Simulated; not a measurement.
MoIr:
```
MoIr
1.0
    0.00000     2.55920     2.55920
    2.55920     0.00000     2.55920
    2.55920     2.55920     0.00000
Ir Mo
1 1
Direct
  0.00000   0.00000   0.00000
  0.50000   0.50000   0.50000
```

Relaxed with PBEsol. Special points in fractions of this cell's reciprocal vectors: Γ (0.000, 0.000, 0.000); X (0.500, 0.000, 0.500); U (0.625, 0.250, 0.625); K (0.375, 0.375, 0.750); L (0.500, 0.500, 0.500); W (0.500, 0.250, 0.750).

### Question
List the band energies nearest the Fermi level at these points for the unnamed program at the PBEsol with spin–orbit coupling level (PAW).

### Answer
In eV from the Fermi level; about four levels below and three above (degenerate sets whole), none deeper than 8.9 eV; points with the same levels are listed once.

```
k                                below                above
-  -----------------------------------  -------------------
Γ  -5.21 -5.21 -5.21 -5.21 -4.94 -4.94  2.12 2.12 2.12 2.12
X              -1.45 -1.45 -0.94 -0.94  0.48 0.48 0.59 0.59
U              -2.14 -2.14 -0.15 -0.15  0.49 0.49 0.70 0.70
L              -0.49 -0.49 -0.09 -0.09  0.03 0.03 2.13 2.13
W              -1.65 -1.65 -1.23 -1.23  0.47 0.47 0.86 0.86
```

Space group Fm-3m (rock salt). The start of the workflow was typed in or built on a structure type; neither database checked (COD, Materials Project) lists it. COD files the formula under space group No. 51. Its standing as an ambient phase is unchecked. The PBEsol relaxation kept the symmetry of its start. At this level the phase is mechanically unstable. No spin polarisation was allowed. Its formation energy is positive at this level, so the cell may be metastable or incomplete.

Potentials: the earlier of the program's two PAW sets. The files were generated under PBE; for other functionals the program regenerates the frozen cores, and for LDA and PBEsol the local potential too.
